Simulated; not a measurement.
InP:
```yaml
crystal:
  lattice:
    - [4.15257, 0.00000, 0.00000]
    - [-2.07628, 3.59623, 0.00000]
    - [0.00000, 0.00000, 13.59703]
  atoms:
    - { symbol: In, position: [0.66667, 0.33333, 0.00000] }
    - { symbol: P, position: [0.66667, 0.33333, 0.18771] }
    - { symbol: In, position: [0.00000, 0.00000, 0.25012] }
    - { symbol: P, position: [0.00000, 0.00000, 0.43717] }
    - { symbol: In, position: [0.33333, 0.66667, 0.50000] }
    - { symbol: P, position: [0.33333, 0.66667, 0.68771] }
    - { symbol: In, position: [0.00000, 0.00000, 0.75012] }
    - { symbol: P, position: [0.00000, 0.00000, 0.93717] }
```

Relaxed with PBEsol. Independent-particle spectrum: no excitons, no local fields, no scissors shift; 0.1 eV broadening; ε₁ of the summed bands alone.

### Question
Tabulate the dielectric function from PBEsol in a plane-wave PAW code.

### Answer


| E (eV) | ε₁ xx | ε₂ xx | ε₁ zz | ε₂ zz |
|---|---|---|---|---|
| 0.0 | 11.69 | 0.00 | 11.71 | 0.00 |
| 0.4 | 12.04 | 0.00 | 12.01 | 0.00 |
| 0.8 | 12.71 | 1.26 | 12.93 | 1.11 |
| 1.2 | 12.59 | 1.74 | 12.74 | 1.79 |
| 1.6 | 13.30 | 2.06 | 13.23 | 2.19 |
| 2.0 | 15.23 | 2.78 | 14.47 | 2.79 |
| 2.4 | 18.16 | 8.83 | 17.39 | 4.17 |
| 2.8 | 12.33 | 10.72 | 17.95 | 15.39 |
| 3.2 | 12.02 | 11.51 | 12.87 | 15.20 |
| 3.6 | 11.08 | 14.02 | 9.38 | 17.58 |
| 4.0 | 7.39 | 18.04 | 1.40 | 21.70 |
| 4.4 | -0.45 | 19.84 | -1.60 | 13.04 |
| 4.8 | -3.58 | 13.16 | -3.25 | 12.18 |
| 5.2 | -2.70 | 10.83 | -2.45 | 9.48 |
| 5.6 | -3.86 | 10.98 | -1.98 | 10.62 |
| 6.0 | -5.62 | 7.06 | -4.97 | 8.95 |
| 6.4 | -5.31 | 5.31 | -5.74 | 5.17 |
| 6.8 | -4.33 | 3.90 | -4.24 | 4.14 |
| 7.2 | -3.60 | 3.22 | -4.11 | 3.18 |
| 7.6 | -3.06 | 3.08 | -3.29 | 2.44 |
| 8.0 | -3.00 | 2.51 | -2.88 | 2.43 |
| 8.4 | -2.69 | 2.06 | -2.58 | 1.96 |
| 8.8 | -2.42 | 1.69 | -2.25 | 1.57 |
| 9.2 | -2.13 | 1.26 | -2.01 | 1.47 |
| 9.6 | -1.73 | 1.11 | -1.85 | 1.10 |
| 10.0 | -1.59 | 0.92 | -1.52 | 0.87 |
| 10.4 | -1.32 | 0.78 | -1.28 | 0.86 |
| 10.8 | -1.14 | 0.66 | -1.11 | 0.64 |
| 11.2 | -0.91 | 0.54 | -0.91 | 0.64 |
| 11.6 | -0.74 | 0.51 | -0.79 | 0.52 |
| 12.0 | -0.60 | 0.47 | -0.63 | 0.48 |

### Question
From ε at 0.9 eV (xx: 12.59 + 1.46i), find n, k, the normal reflectivity and the absorption coefficient.

### Answer
n = 3.55, k = 0.205, R = 32 %, α = 2kE/ħc = 19000 cm⁻¹.

With all bands, ε∞ without local fields is 11.8 (xx = yy), 11.8 (zz). DFPT, with local fields, gives 11.2 (xx = yy), 11.2 (zz).

Space group P6_3mc. The start of the workflow was typed in or built on a structure type; the Crystallography Open Database copy checked does not list it. It is not the phase usual at ambient conditions (space group No. 216). The cell was relaxed with PBEsol under the symmetry of its start; its stability against distortions is not shown here. Spin–orbit coupling is left out wherever it is not named.

Potentials: the earlier of the program's two PAW sets. The files were generated under PBE; for other functionals the program regenerates the frozen cores, and for LDA and PBEsol the local potential too.
